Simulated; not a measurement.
MgCu4Sn:
```yaml
crystal:
  lattice:
    - [0.00000, 3.49468, 3.49468]
    - [3.49468, 0.00000, 3.49468]
    - [3.49468, 3.49468, 0.00000]
  atoms:
    - { symbol: Cu, position: [0.37552, 0.37552, 0.87344] }
    - { symbol: Cu, position: [0.37552, 0.87344, 0.37552] }
    - { symbol: Cu, position: [0.87344, 0.37552, 0.37552] }
    - { symbol: Cu, position: [0.37552, 0.37552, 0.37552] }
    - { symbol: Sn, position: [0.00000, 0.00000, 0.00000] }
    - { symbol: Mg, position: [0.75000, 0.75000, 0.75000] }
```

Relaxed with r²SCAN. Special points in fractions of this cell's reciprocal vectors: Γ (0.000, 0.000, 0.000); X (0.500, 0.000, 0.500); U (0.625, 0.250, 0.625); K (0.375, 0.375, 0.750); L (0.500, 0.500, 0.500); W (0.500, 0.250, 0.750).

### Question
List the band energies nearest the Fermi level at these points for the unnamed program at the r²SCAN level (PAW).

### Answer
In eV from the Fermi level; about four levels below and three above (degenerate sets whole), none deeper than 8.9 eV; points with the same levels are listed once.

| k | below | above |
|---|---|---|
| Γ | -1.25 -1.03 -1.03 -1.03 | 1.01 2.17 2.17 2.17 |
| X | -1.99 -0.99 -0.99 -0.79 | 6.46 6.46 6.48 |
| U | -2.14 -2.03 -1.31 -0.94 | 1.42 3.80 4.13 |
| L | -1.56 -0.87 -0.87 -0.83 | 1.02 1.44 1.44 |
| W | -2.12 -2.11 -2.06 -1.85 | 0.60 1.52 2.00 |

Space group F-43m. The workflow started from an entry of the Crystallography Open Database (COD). Whether it is the stable phase at ambient conditions was not checked. The r²SCAN relaxation kept the symmetry of its start; whether a distortion lowers the energy is not shown. The run is not spin-polarised. Spin–orbit coupling is left out wherever it is not named.

Potentials: the later of the program's two PAW sets.
